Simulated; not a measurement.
The relaxed structure here is a generated cell of AlRh: the first start was made by placing the elements on the sites of a structure type, and the end was not matched to a known phase here, so it may be hypothetical.

The end point of a relaxation of AlRh. Level of theory: PBEsol (plane waves to 420 eV, PAW, scalar-relativistic).

```
CELL_PARAMETERS angstrom
     -1.76884     1.76884     9.05431
      1.76884    -1.76884     9.05431
      1.76884     1.76884    -9.05431
ATOMIC_POSITIONS crystal
  Rh 0.31144 0.31144 0.00000
  Rh 0.43856 0.93856 0.50000
  Rh 0.68856 0.68856 0.00000
  Rh 0.06144 0.56144 0.50000
  Al 0.17713 0.17713 0.00000
  Al 0.57287 0.07287 0.50000
  Al 0.82287 0.82287 0.00000
  Al 0.92713 0.42713 0.50000
```

Determine the symmetry and give the standard cell with its independent sites.

Space group I4₁/amd, origin choice 1 (No. 141); a = b = 3.5377 Å, c = 18.1086 Å, α = β = γ = 90.00°

| atom | site | symmetry | x | y | z |
|---|---|---|---|---|---|
| Rh | 8e | 2mm. | 0.0000 | 0.0000 | 0.3114 |
| Al | 8e | 2mm. | 0.0000 | 0.0000 | 0.1771 |

Give the shortest distances between elements (the closest pairs, up to four, under 3.6 Å).

Al–Rh 2.43 Å; Al–Al 2.59 Å; Rh–Rh 2.90 Å.

```json
{
  "volume_per_atom": "14.16 Å³",
  "band_gap": "zero (metallic)",
  "Density of states at the Fermi level": "about 0.32 states/eV/atom (0.05 eV Fermi–Dirac broadening, 18×18×18 k-mesh)"
}
```

No spin polarisation in the result.

The run could not lose the symmetry of its start, so the end can be a saddle point.
